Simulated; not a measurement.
Q: Ba$_{2}$ZnN$_{2}$ in space group I4/mmm (No. 139; Ba on 4e, Zn on 2a, N on 4e) is relaxed with PBEsol in a plane-wave PAW code. What lattice parameters of the conventional cell result?

A: a = 4.124 Å, c = 12.795 Å.

Q: Give the free coordinates with the occupied sites.

A: In one choice of origin and axes:

```
atom  site  symmetry       x       y       z
----  ----  --------  ------  ------  ------
Ba      4e       4mm  0.0000  0.0000  0.3445
Zn      2a     4/mmm  0.0000  0.0000  0.0000
N       4e       4mm  0.0000  0.0000  0.1419
```

Q: Is it a metal or does it have a gap at this level?

A: A gap of 0.42 eV.

The workflow started from a Materials Project entry (that database holds measured and hypothetical structures alike); the Crystallography Open Database files this formula in space group No. 139, but the cells were not matched. Its standing as an ambient phase is unchecked. The PBEsol relaxation kept the symmetry of its start; its stability against distortions is not shown here. Spin–orbit coupling is left out wherever it is not named.

Potentials: the later of the program's two PAW sets.
